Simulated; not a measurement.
Crystals of one structure type (NiAs type) and one family of elements, relaxed and computed with DFT-PBE with PAW potentials.

```json
[
 {"crystal": "WC", "V (Å³/atom)": "10.60", "B₀ by P(V) fit (GPa)": "371"},
 {"crystal": "SiW", "V (Å³/atom)": "15.00", "B₀ by P(V) fit (GPa)": "?"},
 {"crystal": "GeMo", "V (Å³/atom)": "16.06", "B₀ by P(V) fit (GPa)": "162"},
 {"crystal": "GeW", "V (Å³/atom)": "16.09", "B₀ by P(V) fit (GPa)": "181"}
]
```

Problem. Fit a straight line to ln B₀ against ln V and predict the withheld value.

Solution. Least squares on the 3 shown rows: ln B₀ = -1.86 × ln V + (10.308), with a scatter of 5 %. For SiW this gives 195. The run itself gave 210, somewhat above the line. Three rows, two of them at nearly the same volume, are too few to tell whether SiW truly departs from the trend.

Constructed cells (a structure type filled with these elements, in neither database checked): WC, NiAs type; SiW, NiAs type; GeMo, NiAs type; GeW, NiAs type. Not the usual ambient phase: WC, NiAs type. All cells were relaxed under the symmetry of their starts (and spin orders); stability against distortions was not tested throughout. Rows with no word on spin ran without spin polarisation. Spin–orbit coupling is left out wherever it is not named.

Potentials: the later of the program's two PAW sets.
